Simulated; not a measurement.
Values for one crystal, relaxed and computed with DFT-r²SCAN with PAW potentials; other levels are named.

```yaml
volume_per_atom: 10.23 Å³
electronic_character: metallic (no gap)
Formation energy from the elements (no fitted shifts): -1.06 eV/atom
Gap with spin–orbit coupling: none (metallic)
Bulk modulus (Birch–Murnaghan fit): 256 GPa
Pressure derivative B′: 4.8
Density of states at the Fermi level: 0.09 states/eV per atom (mean over ±0.08 eV)
```

### Question
Which compound is it?
A. CoGe, P2_13 (Co on 4a, Ge on 4a)
B. YCo2Ge2, I4/mmm (Y on 2a, Co on 4d, Ge on 4e)
C. BaCo2Ge2, I4/mmm (Ba on 2a, Co on 4d, Ge on 4e)
D. CoPtO2, R-3m (Co on 3b, Pt on 3a, O on 6c)

### Answer
D, CoPtO2, R-3m (Co on 3b, Pt on 3a, O on 6c)

Symmetry was held in the r²SCAN relaxation. The run is not spin-polarised. No Hubbard U is applied. Without spin polarisation and U, an open-shell compound can come out a false metal. The references are the lowest solids computed at this level, not always the standard phases (solids in place of the gases). Scalar-relativistic: spin–orbit coupling is off unless named, which matters more the heavier the elements.

Potentials: the later of the program's two PAW sets.
